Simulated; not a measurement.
With LDA in a plane-wave PAW code, ZnS in the rock salt structure (Fm-3m) relaxes to a = 4.966 Å. Zn has 6 nearest neighbours from 2.48 Å (octahedral); S has 6 nearest neighbours from 2.48 Å (octahedral). Against the elements it lies at -0.57 eV/atom, with no fitted shifts.

Electronic character: metallic (no gap).

The bulk modulus is 108 GPa. The relaxed-ion elastic constants in GPa are C11 = 175, C12 = 74.3, C44 = 58.1. The elastic constants imply a Debye temperature near 430 K. The highest mode at Γ lies at 122 cm⁻¹.

This is a known high-pressure phase of the composition, computed here at zero pressure and temperature. The LDA relaxation kept the symmetry of its start; of distortions, only those at the zone centre were tested. As this level gives no gap, shear constants depend on the k-mesh and smearing (Fermi–Dirac, 0.1 eV here). As this level gives no gap, phonon frequencies hold no LO–TO term and depend on the k-mesh and smearing (Fermi–Dirac, 0.1 eV here). The references are the lowest solids computed at this level, not always the standard phases.

Potentials: the earlier of the program's two PAW sets. The files were generated under PBE; for other functionals the program regenerates the frozen cores, and for LDA and PBEsol the local potential too.
